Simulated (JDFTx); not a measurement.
An input for a modified build of JDFTx (Na(0001), linear PCM (GLSSA13), water, 1 M KCl; bohr, hartree) and the course of its log:

```
lattice \
  6.9707654147 3.4853827073 0.0000000000 \
  0.0000000000 6.0368599482 0.0000000000 \
  0.0000000000 0.0000000000 47.9990435655
coords-type Lattice
ion Na 0.6666666668 0.6666666668 -0.1851138780 0
ion Na 0.0000000002 0.0000000002 -0.0617046260 0
ion Na 0.6666666668 0.6666666668 0.0617046260 0
ion Na 0.0000000002 0.0000000002 0.1851138780 0
ion-species pseudo/na_pbe_v1.5.upf
elec-cutoff 20 100
elec-ex-corr gga-PBE
coulomb-interaction Slab 001
coulomb-truncation-embed 0 0 0
kpoint-folding 6 6 1
elec-smearing Fermi 0.01
elec-n-bands 25
electronic-scf nIterations 100 energyDiffThreshold 1e-08
fluid LinearPCM
pcm-variant GLSSA13
fluid-solvent H2O
fluid-cation K+ 1
fluid-anion Cl- 1
fluid-minimize nIterations 400 knormThreshold 1e-11
wavefunction read vac.wfns
elec-initial-eigenvals vac.eigenvals
dump-name f0.$VAR
dump End State Ecomponents EigStats BandEigs Forces ElecDensity IonicPositions Fillings Kpoints Dtot FluidDebug BoundCharge FluidDensity
```

```
[one cycle in 5 is shown, and the last three; fluid-solver lines are left out]
	FillingsUpdate:  mu: -0.083304090  nElectrons: 36.000000
SCF: Cycle:  0   F: -190.691102978309715   dF: -1.063e-03   |Residual|: 3.193e-03   |deigs|: 4.608e-04
	FillingsUpdate:  mu: -0.062316891  nElectrons: 36.000000
SCF: Cycle:  5   F: -190.691608486420506   dF: +5.588e-04   |Residual|: 3.052e-03   |deigs|: 1.148e-02
	FillingsUpdate:  mu: -0.058984120  nElectrons: 36.000000
SCF: Cycle: 10   F: -190.690136444316806   dF: -4.912e-04   |Residual|: 7.405e-03   |deigs|: 9.062e-04
	FillingsUpdate:  mu: -0.058286216  nElectrons: 36.000000
SCF: Cycle: 15   F: -190.688548430956899   dF: -2.688e-03   |Residual|: 8.299e-03   |deigs|: 4.807e-03
	FillingsUpdate:  mu: -0.070950966  nElectrons: 36.000000
SCF: Cycle: 20   F: -190.692680955527635   dF: -2.661e-04   |Residual|: 2.102e-03   |deigs|: 1.983e-03
	FillingsUpdate:  mu: -0.068868570  nElectrons: 36.000000
SCF: Cycle: 25   F: -190.692685885199978   dF: -7.581e-05   |Residual|: 1.620e-03   |deigs|: 1.286e-03
	FillingsUpdate:  mu: -0.064122517  nElectrons: 36.000000
SCF: Cycle: 30   F: -190.693052781611925   dF: +3.202e-04   |Residual|: 1.644e-03   |deigs|: 2.204e-03
	FillingsUpdate:  mu: -0.064039146  nElectrons: 36.000000
SCF: Cycle: 35   F: -190.693401806284726   dF: -1.662e-04   |Residual|: 1.751e-03   |deigs|: 1.454e-03
	FillingsUpdate:  mu: -0.057416121  nElectrons: 36.000000
SCF: Cycle: 40   F: -190.680715317797961   dF: +1.097e-02   |Residual|: 9.204e-03   |deigs|: 5.229e-03
	FillingsUpdate:  mu: -0.064457464  nElectrons: 36.000000
SCF: Cycle: 45   F: -190.693052676483603   dF: -8.850e-04   |Residual|: 1.370e-03   |deigs|: 3.700e-03
	FillingsUpdate:  mu: -0.063123815  nElectrons: 36.000000
SCF: Cycle: 50   F: -190.693428690889533   dF: -7.166e-05   |Residual|: 1.890e-03   |deigs|: 5.537e-04
	FillingsUpdate:  mu: -0.059167169  nElectrons: 36.000000
SCF: Cycle: 55   F: -190.688349304193878   dF: +4.149e-03   |Residual|: 6.033e-03   |deigs|: 1.035e-02
	FillingsUpdate:  mu: -0.060878410  nElectrons: 36.000000
SCF: Cycle: 60   F: -190.691635714835684   dF: -1.054e-04   |Residual|: 4.213e-03   |deigs|: 1.424e-04
	FillingsUpdate:  mu: -0.061229133  nElectrons: 36.000000
SCF: Cycle: 65   F: -190.692169882127843   dF: +1.182e-04   |Residual|: 3.767e-03   |deigs|: 1.640e-04
	FillingsUpdate:  mu: -0.062661535  nElectrons: 36.000000
SCF: Cycle: 70   F: -190.692711684920738   dF: -1.535e-04   |Residual|: 2.047e-03   |deigs|: 6.759e-04
	FillingsUpdate:  mu: -0.063764947  nElectrons: 36.000000
SCF: Cycle: 75   F: -190.693394259537229   dF: -4.604e-05   |Residual|: 1.367e-03   |deigs|: 3.827e-04
	FillingsUpdate:  mu: -0.061342101  nElectrons: 36.000000
SCF: Cycle: 80   F: -190.691340411100242   dF: +1.622e-03   |Residual|: 3.226e-03   |deigs|: 4.424e-03
	FillingsUpdate:  mu: -0.062818871  nElectrons: 36.000000
SCF: Cycle: 85   F: -190.692534958243868   dF: -7.539e-05   |Residual|: 1.730e-03   |deigs|: 2.705e-04
	FillingsUpdate:  mu: -0.064013068  nElectrons: 36.000000
SCF: Cycle: 90   F: -190.693400444697545   dF: -4.190e-04   |Residual|: 1.161e-03   |deigs|: 3.922e-03
	FillingsUpdate:  mu: -0.063374400  nElectrons: 36.000000
SCF: Cycle: 95   F: -190.692903097061418   dF: -1.114e-04   |Residual|: 1.283e-03   |deigs|: 7.971e-04
	FillingsUpdate:  mu: -0.062783033  nElectrons: 36.000000
SCF: Cycle: 97   F: -190.692547305875934   dF: +1.720e-04   |Residual|: 1.727e-03   |deigs|: 8.350e-04
	FillingsUpdate:  mu: -0.063042250  nElectrons: 36.000000
SCF: Cycle: 98   F: -190.692805420331609   dF: -2.581e-04   |Residual|: 1.436e-03   |deigs|: 1.037e-03
	FillingsUpdate:  mu: -0.062807856  nElectrons: 36.000000
SCF: Cycle: 99   F: -190.692657494528362   dF: +1.479e-04   |Residual|: 1.592e-03   |deigs|: 7.358e-04
SCF: None of the convergence criteria satisfied after 100 iterations.
IonicMinimize: Iter:   0  F: -190.692657494528362  |grad|_K:  0.000e+00
IonicMinimize: Converged (|grad|_K<1.000000e-04).
```

This run gave no converged result. The electronic loop ended without meeting its threshold, so the last energy, levels and forces aren't results.
